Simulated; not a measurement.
InAs:
```yaml
crystal:
  lattice:
    - [4.36932, 0.00000, 0.00000]
    - [-2.18466, 3.78394, 0.00000]
    - [0.00000, 0.00000, 14.31682]
  atoms:
    - { symbol: In, position: [0.00000, 0.00000, 0.99998] }
    - { symbol: In, position: [0.00000, 0.00000, 0.49998] }
    - { symbol: In, position: [0.66667, 0.33333, 0.75019] }
    - { symbol: In, position: [0.33333, 0.66667, 0.25019] }
    - { symbol: As, position: [0.00000, 0.00000, 0.81304] }
    - { symbol: As, position: [0.00000, 0.00000, 0.31304] }
    - { symbol: As, position: [0.66667, 0.33333, 0.56242] }
    - { symbol: As, position: [0.33333, 0.66667, 0.06242] }
```

This is the PBE-relaxed structure.

All from the unnamed program at the PBE level (PAW), unless another level is named. Give the electronic character.

no gap, with almost no states at the Fermi level (zero-gap or semimetallic).

And the formation energy from the elements (no fitted shifts)?

-0.24 eV/atom.

Space group P6_3mc. The cell is a constructed one: a structure type filled with these elements; the Crystallography Open Database copy checked does not list it. It is not the phase usual at ambient conditions (space group No. 216). The PBE relaxation kept the symmetry of its start; its stability against distortions is not shown here. The references are the lowest solids computed at this level, not always the standard phases. Spin–orbit coupling is left out wherever it is not named.

Potentials: the later of the program's two PAW sets.
